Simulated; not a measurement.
MgSiN$_{2}$:
```yaml
crystal:
  lattice:
    - [5.23569, 0.00000, 0.00000]
    - [0.00000, 6.40927, 0.00000]
    - [0.00000, 0.00000, 4.95077]
  atoms:
    - { symbol: N, position: [0.04932, 0.09608, 0.34755] }
    - { symbol: N, position: [0.95068, 0.90392, 0.84755] }
    - { symbol: N, position: [0.45068, 0.59608, 0.84755] }
    - { symbol: N, position: [0.54932, 0.40392, 0.34755] }
    - { symbol: N, position: [0.10831, 0.65498, 0.40918] }
    - { symbol: N, position: [0.89169, 0.34502, 0.90918] }
    - { symbol: N, position: [0.39169, 0.15498, 0.90918] }
    - { symbol: N, position: [0.60831, 0.84502, 0.40918] }
    - { symbol: Si, position: [0.07074, 0.12548, 0.99939] }
    - { symbol: Si, position: [0.92926, 0.87452, 0.49939] }
    - { symbol: Si, position: [0.42926, 0.62548, 0.49939] }
    - { symbol: Si, position: [0.57074, 0.37452, 0.99939] }
    - { symbol: Mg, position: [0.08387, 0.62282, 0.98789] }
    - { symbol: Mg, position: [0.91613, 0.37718, 0.48789] }
    - { symbol: Mg, position: [0.41613, 0.12282, 0.48789] }
    - { symbol: Mg, position: [0.58387, 0.87718, 0.98789] }
```

Relaxed with LDA. Special points in fractions of this cell's reciprocal vectors: Γ (0.000, 0.000, 0.000); X (0.500, 0.000, 0.000); S (0.500, 0.500, 0.000); Y (0.000, 0.500, 0.000); Z (0.000, 0.000, 0.500); U (0.500, 0.000, 0.500); R (0.500, 0.500, 0.500); T (0.000, 0.500, 0.500).

### Question
List the band energies nearest the valence-band maximum at these points for the unnamed program at the LDA level (PAW).

### Answer
In eV from the valence-band maximum; about four levels below and three above (degenerate sets whole), none deeper than 8.9 eV; points with the same levels are listed once.

| k | below | above |
|---|---|---|
| Γ | -0.66 -0.57 -0.48 -0.43 | 4.33 5.36 5.49 |
| X | -0.46 -0.46 -0.42 -0.42 | 5.12 5.12 6.01 6.01 |
| S | -0.67 -0.67 -0.39 -0.39 | 6.11 6.11 6.40 6.40 |
| Y | -0.80 -0.80 -0.76 -0.76 | 5.05 5.05 5.94 5.94 |
| Z | -0.68 -0.68 -0.44 -0.44 | 5.30 5.30 6.01 6.01 |
| U | -0.49 -0.49 -0.49 -0.49 | 5.36 5.36 5.36 5.36 |
| R | -0.43 -0.43 -0.39 -0.39 | 5.39 5.39 6.23 6.23 |
| T | -0.78 -0.78 0.00 0.00 | 5.95 5.95 6.52 6.52 |

Space group Pna2_1. The LDA relaxation kept the symmetry of its start.

Potentials: the later of the program's two PAW sets.
